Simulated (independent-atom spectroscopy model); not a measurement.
Calculated thin-foil intensities (RBEB ionisation, xraylib yields and rates) for an ideal detector. Only a fixed set of main lines is modelled (Kα, Kβ; from Sc Lℓ, Lη, Lα, Lβ1-4,6,15, Lγ1-3; from Gd Mα and Mβ, which are rough), and Siegbahn partners within 80 eV are merged at their weighted mean. Lines under 0.5 % are left out. Conditions: 100 keV beam, spectrum up to 10 keV.

Question: Every element of the compound shows at least one peak. Which elements are present, and in what ratio?

| energy (keV) | relative intensity |
| --- | --- |
| 0.500 | 4.1 |
| 0.510 | 1.2 |
| 0.525 | 100.0 |
| 0.572 | 25.8 |
| 0.581 | 8.1 |
| 0.652 | 1.8 |
| 0.677 | 28.1 |
| 2.010 | 41.9 |
| 2.136 | 1.9 |
| 5.412 | 45.4 |
| 5.947 | 5.8 |

In this model the signal per atom, relative to the largest, is 1.00 for the peak at 5.412, 0.551 for the peak at 0.525, 0.620 for the peak at 0.677, 0.924 for the peak at 2.010.

Answer: CrPO₄F. Assignments: 0.500 Cr Lℓ, 0.510 Cr Lη, 0.525 O Kα1,2, 0.572 Cr Lα1,2, 0.581 Cr Lβ1, 0.652 Cr Lβ3,4, 0.677 F Kα1,2, 2.010 P Kα1,2, 2.136 P Kβ1,3, 5.412 Cr Kα1,2, 5.947 Cr Kβ1,3. Intensity over signal per atom gives Cr 45.4/1.00 ≈ 45, O 100.0/0.551 ≈ 180, F 28.1/0.620 ≈ 45, P 41.9/0.924 ≈ 45, in the ratio 1 : 4 : 1 : 1.
